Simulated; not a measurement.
A starting guess for TaTe:

```
CELL_PARAMETERS angstrom
      3.47658     0.00000     0.00000
      0.00000     3.47658     0.00000
      0.00000     0.00000     3.47658
ATOMIC_POSITIONS crystal
  Ta 0.00000 0.00000 0.00000
  Te 0.50000 0.50000 0.50000
```

**Question.** What pressure does PBE in a plane-wave PAW code find here?

**Answer.** -6.6 GPa.

**Question.** Cell and atoms are relaxed under the start's symmetry. What changes?

**Answer.** The volume shrinks by 5.0 % and the energy changes by -23 meV/atom; space group Pm-3m. Structure at the end of this first relaxation, on a coarse k-mesh:
```
CELL_PARAMETERS angstrom
      3.41823     0.00000     0.00000
      0.00000     3.41823     0.00000
      0.00000     0.00000     3.41823
ATOMIC_POSITIONS crystal
  Ta 0.00000 0.00000 0.00000
  Te 0.50000 0.50000 0.50000
```

The start of the workflow was typed in or built on a structure type; neither database checked (COD, Materials Project) lists it. Whether it is the stable phase at ambient conditions was not checked. The cell was relaxed with PBE under the symmetry of its start; whether a distortion lowers the energy is not shown. No spin polarisation was allowed. Its formation energy is positive at this level, so the cell may be metastable or incomplete. Spin–orbit coupling is left out wherever it is not named.

Potentials: the later of the program's two PAW sets.
